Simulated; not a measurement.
Input, command and steps of a relaxation.

```yaml
crystal:
  lattice:
    - [1.9011273277, -4.9998434912, 0.0]
    - [1.9011273277, 4.9998434912, 0.0]
    - [0.0, 0.0, 3.8328446772]
  atoms:
    - { symbol: Sc, position: [0.8575605448, 0.1424394552, 0.75] }
    - { symbol: Sc, position: [0.1424394552, 0.8575605448, 0.25] }
    - { symbol: Ga, position: [0.5800372155, 0.4199627845, 0.75] }
    - { symbol: Ga, position: [0.4199627845, 0.5800372155, 0.25] }
basis:
  ecutwfc: 420
kpoints:
  mp_grid: { grid: [12, 12, 12] }
hamiltonian:
  xc: pbesol
scf:
  occupations: { method: gaussian, width: 0.1 }
output:
  forces: true
  stress: true
  eigenvalues: true
relax:
  adjacent_minimum: "off"
  f_tol: 0.01
  max_steps: 30
  cell: { stress_tol: 0.1, fix: [volume] }
```

```bash
dft run input.yaml --threads 1 --pin off --max-ram 2560MiB --backend cpu --events-out ev --progress --plain --runs-dir out
```

Level of theory: DFT PBEsol, scalar-relativistic, plane waves, PAW.

The volume is held at 0.94 times that of the relaxed cell.

Of 12 frames 9 are shown, positions in Å and forces in eV/Å; the SCF threshold varies from step to step. Steps run on the plane waves of an earlier cell, with a Pulay correction in the pressure. The basis is chosen afresh for the last frame, the zero of the energies, and at times for earlier ones too; energy and pressure can step there, also at an unchanged geometry. Where two frames share a geometry here, they differ by under 2 meV/atom and 0.3 GPa. The mark taken_back stands on steps that the optimiser undid.

```xyz
4
Lattice="1.9011 -4.9998 0.0000 1.9011 4.9998 0.0000 0.0000 0.0000 3.8328" Properties=species:S:1:pos:R:3:forces:R:3 pbc="T T T" step=1 free_energy_over_end_meV_per_atom=4.85 pressure_GPa=5.60
Sc    1.9011   -3.5755    2.8746    0.0000    0.0515    0.0000
Sc    1.9011    3.5755    0.9582    0.0000   -0.0515    0.0000
Ga    1.9011   -0.8003    2.8746    0.0000   -0.0395    0.0000
Ga    1.9011    0.8003    0.9582    0.0000    0.0395    0.0000
4
Lattice="1.8901 -5.0238 0.0000 1.8901 5.0238 0.0000 0.0000 0.0000 3.8367" Properties=species:S:1:pos:R:3:forces:R:3 pbc="T T T" step=2 free_energy_over_end_meV_per_atom=4.74 pressure_GPa=5.36
Sc    1.8901   -3.5683    2.8776    0.0000   -0.0894    0.0000
Sc    1.8901    3.5683    0.9592    0.0000    0.0894    0.0000
Ga    1.8901   -0.8018    2.8776    0.0000    0.0214    0.0000
Ga    1.8901    0.8018    0.9592    0.0000   -0.0214    0.0000
4
Lattice="1.8838 -5.0214 0.0000 1.8838 5.0214 0.0000 0.0000 0.0000 3.8515" Properties=species:S:1:pos:R:3:forces:R:3 pbc="T T T" step=3 free_energy_over_end_meV_per_atom=4.29 pressure_GPa=5.34
Sc    1.8838   -3.5736    2.8887    0.0000   -0.0293    0.0000
Sc    1.8838    3.5736    0.9629    0.0000    0.0293    0.0000
Ga    1.8838   -0.8046    2.8887    0.0000    0.0450    0.0000
Ga    1.8838    0.8046    0.9629    0.0000   -0.0450    0.0000
4
Lattice="1.8325 -5.0636 0.0000 1.8325 5.0636 0.0000 0.0000 0.0000 3.9262" Properties=species:S:1:pos:R:3:forces:R:3 pbc="T T T" step=5 free_energy_over_end_meV_per_atom=3.34 pressure_GPa=4.81
Sc    1.8325   -3.5854    2.9447    0.0000    0.0438    0.0000
Sc    1.8325    3.5854    0.9816    0.0000   -0.0438    0.0000
Ga    1.8325   -0.8008    2.9447    0.0000    0.0112    0.0000
Ga    1.8325    0.8008    0.9816    0.0000   -0.0112    0.0000
4
Lattice="1.7439 -5.1630 0.0000 1.7439 5.1630 0.0000 0.0000 0.0000 4.0464" Properties=species:S:1:pos:R:3:forces:R:3 pbc="T T T" step=6 free_energy_over_end_meV_per_atom=0.49 pressure_GPa=3.70
Sc    1.7439   -3.6051    3.0348    0.0000    0.0542    0.0000
Sc    1.7439    3.6051    1.0116    0.0000   -0.0542    0.0000
Ga    1.7439   -0.7955    3.0348    0.0000   -0.0324    0.0000
Ga    1.7439    0.7955    1.0116    0.0000    0.0324    0.0000
4
Lattice="1.7400 -5.1891 0.0000 1.7400 5.1891 0.0000 0.0000 0.0000 4.0349" Properties=species:S:1:pos:R:3:forces:R:3 pbc="T T T" step=7 free_energy_over_end_meV_per_atom=0.35 pressure_GPa=3.68
Sc    1.7400   -3.6246    3.0262    0.0000    0.0949    0.0000
Sc    1.7400    3.6246    1.0087    0.0000   -0.0949    0.0000
Ga    1.7400   -0.7994    3.0262    0.0000   -0.0209    0.0000
Ga    1.7400    0.7994    1.0087    0.0000    0.0209    0.0000
4
Lattice="1.7578 -5.1682 0.0000 1.7578 5.1682 0.0000 0.0000 0.0000 4.0103" Properties=species:S:1:pos:R:3:forces:R:3 pbc="T T T" step=8 free_energy_over_end_meV_per_atom=0.37 pressure_GPa=3.85 taken_back
Sc    1.7578   -3.6129    3.0077    0.0000    0.0549    0.0000
Sc    1.7578    3.6129    1.0026    0.0000   -0.0549    0.0000
Ga    1.7578   -0.7987    3.0077    0.0000   -0.0175    0.0000
Ga    1.7578    0.7987    1.0026    0.0000    0.0175    0.0000
4
Lattice="1.7453 -5.1869 0.0000 1.7453 5.1869 0.0000 0.0000 0.0000 4.0245" Properties=species:S:1:pos:R:3:forces:R:3 pbc="T T T" step=10 free_energy_over_end_meV_per_atom=0.03 pressure_GPa=3.66
Sc    1.7453   -3.6104    3.0184    0.0000    0.0011    0.0000
Sc    1.7453    3.6104    1.0061    0.0000   -0.0011    0.0000
Ga    1.7453   -0.7952    3.0184    0.0000   -0.0201    0.0000
Ga    1.7453    0.7952    1.0061    0.0000    0.0201    0.0000
4
Lattice="1.7436 -5.1870 0.0000 1.7436 5.1870 0.0000 0.0000 0.0000 4.0282" Properties=species:S:1:pos:R:3:forces:R:3 pbc="T T T" step=12 free_energy_over_end_meV_per_atom=0.00 pressure_GPa=3.65
Sc    1.7436   -3.6108    3.0212    0.0000    0.0000    0.0000
Sc    1.7436    3.6108    1.0071    0.0000    0.0000    0.0000
Ga    1.7436   -0.7972    3.0212    0.0000    0.0002    0.0000
Ga    1.7436    0.7972    1.0071    0.0000   -0.0002    0.0000
```

The run took 6.3 min on 1 thread of Arm Neoverse V2 (shared host), peak memory 0.74 GiB.